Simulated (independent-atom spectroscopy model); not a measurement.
Model calculation of the specular X-ray reflectivity by Parratt recursion with Névot-Croce roughness and Henke factors; no beam divergence or background; θ is the grazing angle of incidence, not 2θ. Photon energy 8047.8 eV (λ = 1.5406 Å).

Problem. A film of WS₂ lies on SiC (density 3.21 g/cm³, roughness 0.9 nm). What thickness, density and surface roughness give this curve?

(θ (°), log₁₀ R): (0.070, -0.01), (0.090, -0.02), (0.110, -0.02), (0.130, -0.03), (0.150, -0.03), (0.170, -0.04), (0.190, -0.04), (0.210, -0.05), (0.230, -0.06), (0.250, -0.07), (0.270, -0.08), (0.290, -0.11), (0.310, -0.15), (0.330, -0.27), (0.350, -0.65), (0.370, -0.74), (0.390, -1.18), (0.410, -1.19), (0.430, -1.20), (0.450, -1.59), (0.470, -1.75), (0.490, -1.57), (0.510, -1.69), (0.530, -2.10), (0.550, -2.17), (0.570, -1.96), (0.590, -2.02), (0.610, -2.36), (0.630, -2.62), (0.650, -2.38), (0.670, -2.31), (0.690, -2.51), (0.710, -2.90), (0.730, -2.89), (0.750, -2.66), (0.770, -2.67), (0.790, -2.94), (0.810, -3.30), (0.830, -3.14), (0.850, -2.96), (0.870, -3.01), (0.890, -3.31), (0.910, -3.62), (0.930, -3.42), (0.950, -3.26), (0.970, -3.33), (0.990, -3.64), (1.010, -3.92), (1.030, -3.71), (1.050, -3.56), (1.070, -3.64), (1.090, -3.94), (1.110, -4.21), (1.130, -4.01), (1.150, -3.86), (1.170, -3.93), (1.190, -4.21), (1.210, -4.49), (1.230, -4.32), (1.250, -4.16)

Solution. The curve was made with thickness 41.8 nm, density 6.45 g/cm³ and roughness 0.81 nm. In a fit the fringe spacing fixes the thickness, the fringe contrast, and the critical angle where the film's is the higher one, the density, and the decay at high angle the roughness. Three successive clear minima on this grid, from 1.01° to 1.21°, give λ/(2Δsin θ) ≈ 44 nm without a refraction correction.
